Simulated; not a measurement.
TiPbO$_{3}$:
```xyz
5
Lattice="3.8841 0.0000 0.0000 0.0000 3.8841 0.0000 0.0000 0.0000 3.8841" Properties=species:S:1:pos:R:3 pbc="T T T"
Pb     0.0000     0.0000     0.0000
Ti     1.9420     1.9420     1.9420
O      0.0000     1.9420     1.9420
O      1.9420     1.9420     0.0000
O      1.9420     0.0000     1.9420
```

Relaxed with LDA. Special points in fractions of this cell's reciprocal vectors: Γ (0.000, 0.000, 0.000); X (0.000, 0.500, 0.000); M (0.500, 0.500, 0.000); R (0.500, 0.500, 0.500).

Q: List the band energies nearest the valence-band maximum at these points for LDA (plane waves, PAW).

A: In eV from the valence-band maximum; about four levels below and three above (degenerate sets whole), none deeper than 8.9 eV; points with the same levels are listed once.

```csv
k,below,above
Γ,-1.76 -1.76 -1.76 -1.13 -1.13 -1.13,1.51 1.51 1.51
X,-1.99 -1.13 -1.13 0.00,1.51 2.67 3.36 3.36
M,-2.99 -2.99 -2.23 -1.59 -0.49,3.38 3.38 4.10
R,-4.75 -4.75 -0.54 -0.54 -0.54,3.70 3.70 3.70
```

Space group Pm-3m (cubic perovskite). This is a known high-temperature phase of the composition, computed here at zero pressure and temperature. The LDA relaxation kept the symmetry of its start. At this level the phase is dynamically unstable (imaginary phonons). The run is not spin-polarised. Spin–orbit coupling is left out wherever it is not named.

Potentials: the later of the program's two PAW sets.
